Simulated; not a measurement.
Convergence of Y3Mg with the smearing width on a coarse mesh

Method: DFT PBE, scalar-relativistic, plane waves, PAW.

```cif
data_structure
_symmetry_space_group_name_H-M 'P 1'
_symmetry_Int_Tables_number 1
_cell_length_a 4.9459
_cell_length_b 4.9459
_cell_length_c 4.9459
_cell_angle_alpha 90.000
_cell_angle_beta 90.000
_cell_angle_gamma 90.000
_cell_volume 120.99
loop_
_atom_site_label
_atom_site_type_symbol
_atom_site_fract_x
_atom_site_fract_y
_atom_site_fract_z
_atom_site_occupancy
Y1 Y 0.50000 0.50000 0.00000 1
Y2 Y 0.50000 0.00000 0.50000 1
Y3 Y 0.00000 0.50000 0.50000 1
Mg1 Mg 0.00000 0.00000 0.00000 1
```

```json
{"plane-wave cutoff": "420 eV", "Γ-centred k-mesh": "4×4×4", "spin treatment": "unpolarised"}
```

The atoms stay fixed while the smearing width on a coarse mesh is varied. ΔE is the energy extrapolated to zero smearing, less that of the reference run (8×8×8 Γ-centred mesh, Gaussian smearing 0.1 eV). The cell isn't necessarily relaxed at this level. Pressure is positive in compression.

```
rule, width (eV)  ΔE (meV/atom)  ΔF, free energy (meV/atom) P (GPa)
   Gaussian 0.01          -18.2                       -13.6    -0.38
   Gaussian 0.05          -18.3                       -14.6    -0.36
    Gaussian 0.1          -18.9                       -16.6    -0.32
    Gaussian 0.2          -16.9                       -24.5    -0.20
    Gaussian 0.4          -12.4                       -67.5     0.12
```

Timing: 5 timed runs behind this (PBE single point; inputs of 4 atoms) needed 0.9 to 0.93 s of wall time each (median 0.9 s), on 2 threads (processor not recorded). The program was a development build.
